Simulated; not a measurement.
### Question
Monolayer Ta2F2N (M2XT2 MXene (fcc sites)-type, P-3m1 in the vacuum cell, 5 atoms) is relaxed with DFT-PBE with PAW potentials. What in-plane lattice and thickness result?

### Answer
a = 2.870 Å; 6.00 Å between the outermost nuclei.

Electronic character: metallic. Work function: 4.85 eV. Gap with spin–orbit coupling: none. Highest zone-centre frequency: 591 cm^-1. Dynamical stability at Γ: no clearly imaginary mode.

The layer was typed in or built on a layer type; whether it exists free-standing was not checked. The cell was relaxed with PBE under the symmetry of its start. The workflow began spin-polarised and lost its moments. As this level gives no gap, phonon frequencies hold no LO–TO term and depend on the k-mesh and smearing (Fermi–Dirac, 0.1 eV here). Spin–orbit coupling is left out wherever it is not named.

Potentials: the later of the program's two PAW sets.
